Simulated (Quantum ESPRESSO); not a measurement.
K2TiF6, space group P-3m1 (No. 164):

```xyz
9
Lattice="5.6282 0.0000 0.0000 -2.8141 4.8742 0.0000 0.0000 0.0000 4.6820" Properties=species:S:1:pos:R:3 pbc="T T T"
K      0.0000     3.2494     3.2642
K      2.8141     1.6247     1.4178
Ti     0.0000     0.0000     0.0000
F      1.3494     0.7791     3.6249
F      1.4647     4.0951     1.0571
F      4.2788     0.7791     3.6249
F     -1.4647     4.0951     1.0571
F      2.8141     3.3160     3.6249
F      0.0000     1.5581     1.0571
```
The cell was made here from a computed Materials Project entry: strained by +2 % along the unique axis and by -1 % across it, atoms relaxed (PBE without dispersion, pw.x of a modified build of Quantum ESPRESSO, symmetry kept). The parent is K2TiF6 in P-3m1; whether this form has been observed was not checked. Stability against distortions was not tested. The run has no spin polarisation.

```json
[
 {"site": "K", "Wyckoff letter": "d", "site symmetry": "3m"},
 {"site": "Ti", "Wyckoff letter": "a", "site symmetry": "-3m"},
 {"site": "F", "Wyckoff letter": "i", "site symmetry": "m"}
]
```

Cores are frozen. Against all-electron runs on small test molecules, this scheme's |Vzz| missed by −6 to +4 % (−29 % in KF) on F. Ti had no test against all-electron runs.

Q: Where does symmetry force the field gradient to vanish or to be axial, and what does PBE PAW (JTH datasets; density from pw.x of Quantum ESPRESSO, gradients reconstructed from it by a script) give?

A: 
```tsv
site	by symmetry	Vzz (a.u.)	η_Q
K	axial, η = 0 (an axis of order 3 or more)	under 0.02	–
Ti	axial, η = 0 (an axis of order 3 or more)	0.102	0.00
F	η is free	0.443	0.27
```
